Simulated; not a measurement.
**LiNbO2 and its competing phases**

All numbers below come from DFT PBE, scalar-relativistic, plane waves, PAW. Settings: cutoff 420 eV, Γ-centred meshes spaced at most about 0.3 Å⁻¹, and about 0.25 Å⁻¹ or finer for metals (2π included), Gaussian smearing. No spin polarisation.

The zero of energy is the elements' standard structures at the same level (O₂ as a molecule); no fitted shifts are applied.

All energies are static (0 K, no zero-point motion). A magnetic state wasn't ruled out in cells without spin, among them I-4m2.

The competitors are the elements and 20 reference phases of this chemical system (from databases or known types, among them Li2NbO3, Li2O, Li3NbO4, Li5NbO5, Li8Nb2O9, LiNb3O8, LiNbO2, LiNbO3), relaxed at the same level; some compounds that the Crystallography Open Database lists (LiO3) aren't among them, so the margin is a lower bound.

The candidate was reached from: random cell.

```
Li Nb O
1.0
    -1.46980    1.46980    4.62396
     1.46980   -1.46980    4.62396
     1.46980    1.46980   -4.62396
Li Nb O
1 1 2
Direct
  0.00000 0.00000 0.00000
  0.25000 0.75000 0.50000
  0.75000 0.25000 0.50000
  0.50000 0.50000 0.00000
```

**Question.** Is it stable, and against what?

**Answer.** Not the lowest form: another structure of the same formula lies lower. Its formation energy is -1.394 eV/atom. The lowest competing phase at this composition is this:

| phase | space group | source | share of atoms | ΔE_f (eV/atom) |
| --- | --- | --- | --- | --- |
| LiNbO2 | P6_3/mmc (No. 194) | COD | 1.0000 | -2.390 |

The candidate lies 1.00 eV/atom above this phase. Its margin to the true hull is at least that. The candidate matches no cell in the subsets of the Crystallography Open Database and the Materials Project at hand. The margin is far too high for a likely synthesis.
